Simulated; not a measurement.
LiCl (wurtzite, space group No. 186) under volume change, DFT-r²SCAN with PAW potentials, shape and atoms relaxed at each volume.

```tsv
V (Å³/atom)	E − E(relaxed) (meV/atom)	P (GPa)	gap on the k-mesh (eV)
18.610	___	___	___
19.224	___	___	___
19.837	1.6	0.85	6.80
20.451	0.0	0.00	6.68
21.064	1.4	-0.73	6.58
21.678	5.5	-1.35	6.48
22.291	11.7	-1.88	6.38
```

Q: What belongs in the gaps?

A: 
- 18.610, E − E(relaxed) (meV/atom): 16.0
- 18.610, P (GPa): 3.03
- 18.610, gap on the k-mesh (eV): 7.05
- 19.224, E − E(relaxed) (meV/atom): 6.7
- 19.224, P (GPa): 1.85
- 19.224, gap on the k-mesh (eV): 6.92

Q: What does a third-order Birch–Murnaghan fit give for V₀, B₀ and B′?

A: V₀ = 20.45 Å³/atom, B₀ = 26.3 GPa, B′ = 4.3.

Q: How does the gap respond to pressure near equilibrium?

A: dE_g/d ln V ≈ -3.7 eV, so dE_g/dP = −(dE_g/d ln V)/B₀ ≈ 140 meV/GPa (for the gap sampled on this mesh).

Space group P6_3mc (wurtzite). The workflow started from a Materials Project entry (that database holds measured and hypothetical structures alike); the Crystallography Open Database copy checked does not list it. It is not the phase usual at ambient conditions (space group No. 225). The r²SCAN relaxation kept the symmetry of its start; of distortions, only those at the zone centre were tested.

Potentials: the later of the program's two PAW sets.
